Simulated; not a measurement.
ZnCu2GeS4:
```xyz
8
Lattice="-2.6276 2.6276 5.2642 2.6276 -2.6276 5.2642 2.6276 2.6276 -5.2642" Properties=species:S:1:pos:R:3 pbc="T T T"
Zn     0.0000     0.0000     0.0000
Cu     2.6276     0.0000     2.6321
Cu     0.0000     2.6276     2.6321
Ge     0.0000     0.0000     5.2642
S      1.2825     1.2825     6.6201
S      1.2825    -1.2825     3.9083
S      1.3451     1.3451     1.3559
S     -1.2825     1.2825     3.9083
```

Relaxed with PBEsol. Special points in fractions of this cell's reciprocal vectors: Γ (0.000, 0.000, 0.000); X (0.000, 0.000, 0.500); P (0.250, 0.250, 0.250); N (0.000, 0.500, 0.000); M (0.500, 0.500, -0.500); S (0.312, 0.688, -0.312); S0 (-0.312, 0.312, 0.312); R (-0.125, 0.125, 0.500); G (0.500, 0.500, -0.125).

Question: List the band energies nearest the valence-band maximum at these points for the unnamed program at the PBEsol level (PAW).

Answer: In eV from the valence-band maximum; about four levels below and three above (degenerate sets whole), none deeper than 8.9 eV; points with the same levels are listed once.

| k | below | above |
|---|---|---|
| Γ | -1.89 -0.29 0.00 0.00 | 0.40 1.82 3.19 |
| X | -1.52 -0.59 -0.56 -0.38 | 0.62 2.36 2.82 |
| P | -1.16 -1.16 -0.54 -0.40 | 0.94 2.16 3.69 3.69 |
| N | -1.38 -1.25 -0.93 -0.86 | 1.84 3.11 3.41 |
| M | -1.60 -1.45 -0.80 -0.80 | 1.38 1.92 1.92 |
| S | -1.47 -1.43 -1.06 -0.54 | 1.65 2.43 3.28 |
| R | -1.35 -0.83 -0.78 -0.46 | 0.93 2.87 2.97 |

Space group I-42m. The workflow started from a Materials Project entry (that database holds measured and hypothetical structures alike); the Crystallography Open Database copy checked does not list it. Whether it is the stable phase at ambient conditions was not checked. The PBEsol relaxation kept the symmetry of its start; its stability against distortions is not shown here. No spin polarisation was allowed. Scalar-relativistic: spin–orbit coupling is off unless named, which matters more the heavier the elements.

Potentials: the later of the program's two PAW sets.
